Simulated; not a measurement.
MnF₂ (rutile, P4_2/mnm) at seven volumes, plane-wave PAW PBEsol, shape and atoms relaxed at each. One row is withheld.

| V (Å³/atom) | P (GPa) | gap on the k-mesh (eV) |
|---|---|---|
| 11.694 | 10.91 | 1.82 |
| 12.080 | 6.65 | 1.90 |
| 12.465 | ? | ? |
| 12.851 | -0.01 | 2.04 |
| 13.236 | -2.56 | 2.04 |
| 13.622 | -4.65 | 2.03 |
| 14.007 | -6.30 | 2.00 |

Question: Fit the shown pressures and predict the withheld one.

Answer: P = (3/2)B₀(x^(7/2) − x^(5/2))[1 + (3/4)(B′ − 4)(x − 1)] with x = (V₀/V)^(2/3). Least squares on the six rows gives V₀ = 12.848 Å³/atom, B₀ = 91.5 GPa, B′ = 5.09. At V = 12.465, x = 1.0204 and P = 2.99 GPa. The run itself gave 3.04 GPa.

Question: Do the same for the gap.

Answer: A parabola in y = ln(V/V₀) gives E_g = 2.03 + (0.9)y + (-14)y² eV; at y = -0.0303 that is 1.99 eV. The run gave 1.98 eV.

The PBEsol relaxation kept the symmetry of its start, as lowered by the spin order; of distortions, only those at the zone centre were tested. Spin order of the final state: antiferromagnetic, chosen from 5 collinear starts compared on coarse meshes (ties went to the first, and starts can fall back to one state), not a proven ground state. No Hubbard U is applied.

Potentials: the later of the program's two PAW sets.
